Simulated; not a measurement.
**YAs: computed property card**

YAs (rock salt, Fm-3m), a = 5.825 Å, b = 5.825 Å, c = 5.825 Å, α = 90.00°, β = 90.00°, γ = 90.00°; the cell used has 2 atoms.

Space group Fm-3m (No. 225), rock salt; conventional cell a = b = c = 5.825 Å, α = β = γ = 90.00°.

Method: DFT-PBE with PAW potentials. Geometry: relaxed at this level of theory. Other levels are named where they apply.

Cell and energy:

- Volume per atom = 24.71 Å³
- Density = 5.51 g/cm³
- Formation energy from the elements (no fitted shifts) = -1571 meV/atom

Electronic structure:

* **Electronic character**: metallic (no gap)
* **Density of states at the Fermi level**: 0.10 states/eV per atom (mean over ±0.08 eV)

The workflow started from a Materials Project entry (that database holds measured and hypothetical structures alike); the Crystallography Open Database files this formula in space group No. 225, but the cells were not matched. Whether it is the stable phase at ambient conditions was not checked. Symmetry was held in the PBE relaxation; whether a distortion lowers the energy is not shown. The run is not spin-polarised. The references are the lowest solids computed at this level, not always the standard phases. Spin–orbit coupling is left out wherever it is not named.

Potentials: the earlier of the program's two PAW sets.
